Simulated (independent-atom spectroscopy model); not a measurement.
**X-ray reflectivity of HfO₂ / Ir / In₂O₃ / Al / Si**

Calculated: specular X-ray reflectivity by Parratt recursion with Névot-Croce roughness and Henke factors; no beam divergence or background; θ is the grazing angle of incidence, not 2θ. Photon energy 8047.8 eV; layers from the top.

| layer | density (g/cm³) | thickness (nm) | roughness of its top (nm) |
| --- | --- | --- | --- |
| HfO₂ | 9.52 | 3.14 | 0.29 |
| Ir | 20.67 | 2.07 | 0.27 |
| In₂O₃ | 6.49 | 27.7 | 0.12 |
| Al | 2.37 | 30.2 | 0.57 |
| Si | 2.33 | substrate | 0.49 |

```
θ (°)  log₁₀ R
 0.07    -0.01
 0.09    -0.01
 0.11    -0.02
 0.13    -0.02
 0.15    -0.02
 0.17    -0.03
 0.19    -0.03
 0.21    -0.03
 0.23    -0.04
 0.25    -0.04
 0.27    -0.05
 0.29    -0.06
 0.31    -0.07
 0.33    -0.09
 0.35    -0.12
 0.37    -0.20
 0.39    -0.23
 0.41    -0.26
 0.43    -0.35
 0.45    -0.44
 0.47    -0.45
 0.49    -0.46
 0.51    -0.53
 0.53    -0.66
 0.55    -0.76
 0.57    -0.79
 0.59    -0.79
 0.61    -0.85
 0.63    -0.96
 0.65    -1.11
 0.67    -1.24
 0.69    -1.28
 0.71    -1.29
 0.73    -1.33
 0.75    -1.45
 0.77    -1.62
 0.79    -1.82
 0.81    -1.94
 0.83    -1.94
 0.85    -1.92
```

The reflectivity stays below one half from 0.43° on. Away from its ends the grid shows 1 minimum deeper than 0.02 in log₁₀ R, and log₁₀ R is -1.9 at 0.85°. Above the critical angle this step would barely resolve the fastest fringes.
